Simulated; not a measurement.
## ZrTlAs: balancing the decomposition

Level of theory: DFT PBE, scalar-relativistic, plane waves, PAW. Settings: cutoff 420 eV, Γ-centred meshes spaced at most about 0.3 Å⁻¹, and about 0.25 Å⁻¹ or finer for metals (2π included), Gaussian smearing. No spin polarisation.

Energies over the elements count from the elements' standard structures at the same level, with no fitted energy shifts.

All energies are static (0 K, no zero-point motion). Spin–orbit coupling, which can matter for Tl, is left out. The reference form of As is held partly by dispersion forces, which this level lacks.

A trial structure of ZrTlAs (reached from: PrFeSi type (P4/nmm); relaxed: space group P4/nmm (No. 129), a = 4.502 Å, c = 8.230 Å) has a formation energy of -0.415 eV/atom. At its composition the lowest mixture among the elements and 8 reference phases computed alike (others may be missing) consists of these:

```json
{"phase": "Tl (solid)", "source": "element", "ΔE_f (eV/atom)": "-0.001"}
{"phase": "ZrAs (P6_3/mmc)", "source": "Materials Project", "ΔE_f (eV/atom)": "-1.167"}
```

The lowest database cell of Tl (-0.001) lies slightly below the reference, hence the non-zero entry.

Q: Write the balanced decomposition and find its energy per atom, per formula unit and per mole of formula units.

A: Balancing Zr, Tl and As gives ZrTlAs → Tl + ZrAs. The left side holds 3 atoms, and the products take 1/3 (Tl) and 2/3 (ZrAs) of them. The mixture therefore lies at 1/3 × (-0.001) + 2/3 × (-1.167) = -0.778 eV/atom. The reaction energy is -0.778 − (-0.415) = -0.363 eV/atom. Times 3 atoms that is -1.089 eV per ZrTlAs, and times 96.485 it is -105 kJ per mole of ZrTlAs. Decomposition is downhill, so the trial structure is unstable against this mixture.
